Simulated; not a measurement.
AlPd:
Space group Pm-3m (No. 221); a = 3.042 Å, b = 3.042 Å, c = 3.042 Å, α = 90.00°, β = 90.00°, γ = 90.00°

```json
[
 {"atom": "Pd", "site": "1a", "symmetry": "m-3m", "x": "0.0000", "y": "0.0000", "z": "0.0000"},
 {"atom": "Al", "site": "1b", "symmetry": "m-3m", "x": "0.5000", "y": "0.5000", "z": "0.5000"}
]
```

Relaxed with PBEsol.

Problem. Which orbitals make up the states near the Fermi level in PBEsol in a plane-wave PAW code?

Solution. Within 0.5 eV of the Fermi level: Al 3p 50 %, Pd 4d 34 %, Al 3s 8 %, outside the projected shells 7 %. Projections are on Löwdin-orthogonalised atomic valence shells; empty p or d shells of many metals are not among them.

Problem. Tabulate the density of states.

Solution. States/eV per cell of 2 atoms, in 0.25 eV bins, energy from the Fermi level.

| E (eV) | total | Pd 4d | Al 3p | Al 3s |
|---|---|---|---|---|
| -7.85 | 0.46 | 0.07 | 0.19 | 0.16 |
| -7.60 | 0.55 | 0.11 | 0.21 | 0.19 |
| -7.35 | 0.73 | 0.21 | 0.24 | 0.24 |
| -7.10 | 1.69 | 0.84 | 0.30 | 0.51 |
| -6.85 | 1.24 | 0.66 | 0.21 | 0.35 |
| -6.60 | 0.65 | 0.39 | 0.13 | 0.13 |
| -6.35 | 0.46 | 0.26 | 0.12 | 0.07 |
| -6.10 | 0.40 | 0.19 | 0.14 | 0.05 |
| -5.85 | 0.78 | 0.46 | 0.24 | 0.05 |
| -5.60 | 1.35 | 0.87 | 0.38 | 0.06 |
| -5.35 | 2.60 | 1.78 | 0.68 | 0.07 |
| -5.10 | 3.72 | 3.00 | 0.57 | 0.08 |
| -4.85 | 2.52 | 2.19 | 0.29 | 0.01 |
| -4.60 | 2.47 | 2.18 | 0.27 | 0.01 |
| -4.35 | 1.32 | 1.12 | 0.18 | 0.00 |
| -4.10 | 2.90 | 2.64 | 0.21 | 0.01 |
| -3.85 | 3.82 | 3.49 | 0.27 | 0.02 |
| -3.60 | 3.45 | 3.12 | 0.25 | 0.04 |
| -3.35 | 4.90 | 4.44 | 0.36 | 0.04 |
| -3.10 | 3.41 | 3.01 | 0.33 | 0.04 |
| -2.85 | 2.49 | 2.11 | 0.31 | 0.03 |
| -2.60 | 0.93 | 0.64 | 0.24 | 0.03 |
| -2.35 | 0.73 | 0.51 | 0.18 | 0.02 |
| -2.10 | 0.61 | 0.43 | 0.14 | 0.02 |
| -1.85 | 0.37 | 0.22 | 0.11 | 0.01 |
| -1.60 | 0.29 | 0.14 | 0.12 | 0.01 |
| -1.35 | 0.35 | 0.17 | 0.15 | 0.01 |
| -1.10 | 1.03 | 0.60 | 0.37 | 0.02 |
| -0.85 | 1.13 | 0.60 | 0.43 | 0.04 |
| -0.60 | 0.88 | 0.40 | 0.38 | 0.05 |
| -0.35 | 0.75 | 0.30 | 0.35 | 0.05 |
| -0.10 | 0.67 | 0.23 | 0.33 | 0.05 |
| 0.15 | 0.60 | 0.18 | 0.31 | 0.05 |
| 0.40 | 0.54 | 0.15 | 0.29 | 0.05 |
| 0.65 | 0.49 | 0.12 | 0.27 | 0.05 |
| 0.90 | 0.45 | 0.10 | 0.25 | 0.05 |
| 1.15 | 0.41 | 0.08 | 0.22 | 0.05 |
| 1.40 | 0.36 | 0.06 | 0.20 | 0.06 |
| 1.65 | 0.30 | 0.05 | 0.17 | 0.04 |
| 1.90 | 0.31 | 0.04 | 0.15 | 0.07 |
| 2.15 | 0.34 | 0.03 | 0.12 | 0.11 |
| 2.40 | 0.70 | 0.07 | 0.11 | 0.22 |
| 2.65 | 1.13 | 0.13 | 0.19 | 0.41 |
| 2.90 | 1.15 | 0.14 | 0.27 | 0.42 |
| 3.15 | 1.04 | 0.11 | 0.30 | 0.34 |
| 3.40 | 0.95 | 0.09 | 0.30 | 0.29 |
| 3.65 | 0.88 | 0.08 | 0.31 | 0.25 |
| 3.90 | 0.86 | 0.07 | 0.32 | 0.23 |
| 4.15 | 0.85 | 0.06 | 0.33 | 0.20 |
| 4.40 | 0.86 | 0.06 | 0.37 | 0.18 |
| 4.65 | 0.85 | 0.05 | 0.40 | 0.16 |
| 4.90 | 0.82 | 0.05 | 0.40 | 0.13 |

The start of the workflow was typed in or built on a structure type; the Crystallography Open Database copy checked does not list it. Whether it is the stable phase at ambient conditions was not checked. The cell was relaxed with PBEsol under the symmetry of its start; its stability against distortions is not shown here. The run is not spin-polarised. Spin–orbit coupling is left out wherever it is not named.

Potentials: the earlier of the program's two PAW sets. The files were generated under PBE; for other functionals the program regenerates the frozen cores, and for LDA and PBEsol the local potential too.
